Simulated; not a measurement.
# PaSi, relaxed from a CsCl-type start to space group P4/mmm (read at 0.02 Å)

The computed numbers are results of PBE+U (U_eff = 3 eV on Pa 5f), scalar-relativistic (collinear spin) in a plane-wave PAW code at 420 eV, Γ-centred 8×8×4 mesh, 0.05 eV Gaussian smearing; PAW files: the program's generated set soft_2.

```xyz
4
Lattice="3.4041 0.0000 0.0000 0.0000 3.4041 0.0000 0.0000 0.0000 7.6739" Properties=species:S:1:pos:R:3 pbc="T T T"
Pa    0.0000    0.0000    0.0000
Si    1.7021    1.7021    1.9185
Pa    0.0000    0.0000    3.8369
Si    1.7021    1.7021    5.7554
```

The start was a prototype's sites filled with these elements, not a measured cell.

Magnetic state: antiferromagnetic, site spin moments Pa 0.78, -0.78 μB.

The cell above was scaled in volume, and shape and atoms were relaxed at each volume within its symmetry. Energies are counted from the cell above.

Cell and atoms are those of this level's equilibrium.

| V (Å³/atom) | ΔE (meV/atom) | P from the stress (GPa) |
| --- | --- | --- |
| 21.342 | 11.41 | 4.19 |
| 21.786 | 2.77 | 2.01 |
| 22.231 | 0.00 | 0.00 |
| 22.676 | 2.61 | -1.83 |
| 23.120 | 10.07 | -3.48 |
| 23.787 | 29.25 | -5.55 |
| 24.454 | 55.84 | -7.19 |

**Question.** Do the energies and the pressures agree? Compare −ΔE/ΔV between neighbouring points (1 meV/Å³ = 0.1602 GPa) with the mean of their pressures.

**Answer.** 
| interval (Å³/atom) | −ΔE/ΔV (GPa) | mean P (GPa) |
| --- | --- | --- |
| 21.34 to 21.79 | 3.1 | 3.1 |
| 21.79 to 22.23 | 1.0 | 1.0 |
| 22.23 to 22.68 | -0.9 | -0.9 |
| 22.68 to 23.12 | -2.7 | -2.7 |
| 23.12 to 23.79 | -4.6 | -4.5 |
| 23.79 to 24.45 | -6.4 | -6.4 |
They differ by 0.09 GPa at most.

**Question.** What do the two routes give for V0, B0 and B0′?

**Answer.** A third-order Birch–Murnaghan fit of the energies: V0 = 22.22 Å³/atom, B0 = 97 GPa, B0′ = 5.2. A polynomial of P in ln V, with B = −dP/d ln V at P = 0: V0 = 22.23 Å³/atom, B0 = 96 GPa, B0′ = 3.7. The two B0′ disagree, so these points don't fix it: the range is narrow, and mesh and smearing noise enter a third derivative strongly.

The largest spin moment goes from 0.73 to 0.88 μB along the curve.

B0·V0 = 97.3 GPa × 22.22 Å³ = 13.50 eV/atom sets the scale: near the minimum ΔE ≈ ½ B0 V0 x², with x = V/V0 − 1, and a pressure of 1.0 GPa squeezes the volume by about 1 %. At the ends of the curve: x = −4.0 % predicts 10.6 meV/atom and the run gives 11.4; x = +10.1 % predicts 68.2 meV/atom and the run gives 55.8. The lopsidedness is anharmonic: atoms resist being pushed together more than being pulled apart.

The site moments grow with the volume, as the open shell mixes less with its neighbours.

Open d and f shells can converge to several self-consistent states; this is the one that the run reached. No spin–orbit coupling, a notable omission for heavy elements. Site moments are of spin, integrated over atomic spheres. Outside insulating oxides and halides a U of this size tends to overlocalise the f electrons and swell the cell by several per cent or more; the magnetism that it makes in a metal isn't a prediction either.

Cost: 7 of the runs behind this (inputs of 4 atoms) took 52 s to 3.5 min of wall time each (median 70 s), on 2 threads (processor not recorded). The program was a development build.
